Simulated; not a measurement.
LiF (rock salt, space group No. 225) at seven volumes, r²SCAN in a plane-wave PAW code, scaled uniformly. One row is withheld.

| V (Å³/atom) | P (GPa) | gap on the k-mesh (eV) |
|---|---|---|
| 7.223 | ? | ? |
| 7.461 | 5.47 | 10.96 |
| 7.699 | 2.52 | 10.64 |
| 7.938 | 0.00 | 10.34 |
| 8.176 | -2.15 | 10.06 |
| 8.414 | -3.99 | 9.80 |
| 8.652 | -5.57 | 9.55 |

Fit the shown pressures and predict the withheld one.

Third-order Birch–Murnaghan: P = (3/2)B₀(x^(7/2) − x^(5/2))[1 + (3/4)(B′ − 4)(x − 1)] with x = (V₀/V)^(2/3). Least squares on the six rows gives V₀ = 7.938 Å³/atom, B₀ = 77.45 GPa, B′ = 4.21. At V = 7.223, x = 1.0649 and P = 8.92 GPa. The run itself gave 8.93 GPa.

Do the same for the gap.

A parabola in y = ln(V/V₀) gives E_g = 10.34 + (-9.6)y + (6)y² eV; at y = -0.0944 that is 11.30 eV. The run gave 11.31 eV.

Space group Fm-3m (rock salt). The cell was relaxed with r²SCAN under the symmetry of its start.

Potentials: the earlier of the program's two PAW sets. The files were generated under PBE; for other functionals the program regenerates the frozen cores, and for LDA and PBEsol the local potential too.
